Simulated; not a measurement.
An input:

Input:
```yaml
crystal:
  lattice:
    - [6.4309712025, 0.0, 0.0]
    - [0.0, 6.4309712025, 0.0]
    - [0.0, 0.0, 6.4309712025]
  atoms:
    - { symbol: Cd, position: [0.0, 0.0, 0.0] }
    - { symbol: Hg, position: [0.0, 0.5, 0.5] }
    - { symbol: Hg, position: [0.5, 0.0, 0.5] }
    - { symbol: Hg, position: [0.5, 0.5, 0.0] }
    - { symbol: Te, position: [0.2494022648, 0.2494022648, 0.2494022648] }
    - { symbol: Te, position: [0.2494022648, 0.7505977352, 0.7505977352] }
    - { symbol: Te, position: [0.7505977352, 0.7505977352, 0.2494022648] }
    - { symbol: Te, position: [0.7505977352, 0.2494022648, 0.7505977352] }
kpoints:
  mp_grid: { grid: [7, 7, 7] }
basis: { xc_grid: 2 }
hamiltonian:
  xc: lda
  pseudopotentials: { kind: paw }
scf:
  occupations: { method: gaussian, width: 0.05 }
relax:
  f_tol: 0.002
  max_steps: 60
  cell: { stress_tol: 0.008 }
output: { eigenvalues: true }
```

**Question.** How many symmetry operations and irreducible k-points will the run report?

**Answer.** 24 operations, 20 of 343 k-points.

**Question.** With a cutoff of 420 eV, how many plane waves at Γ?

**Answer.** 5185.

It took around 3 core-minutes (rough) on shared server cores.

Space group P-43m. The workflow started from a Materials Project entry (that database holds measured and hypothetical structures alike); the Crystallography Open Database copy checked does not list it. With Cd and Hg taken as one species the cell has the higher symmetry F-43m, so it may be an ordered model of a mixed-site phase. Whether it is the stable phase at ambient conditions was not checked. The LDA relaxation kept the symmetry of its start; its stability against distortions is not shown here. Scalar-relativistic: spin–orbit coupling is off unless named, which matters more the heavier the elements.

Potentials: the later of the program's two PAW sets.

The program is a plane-wave DFT code.
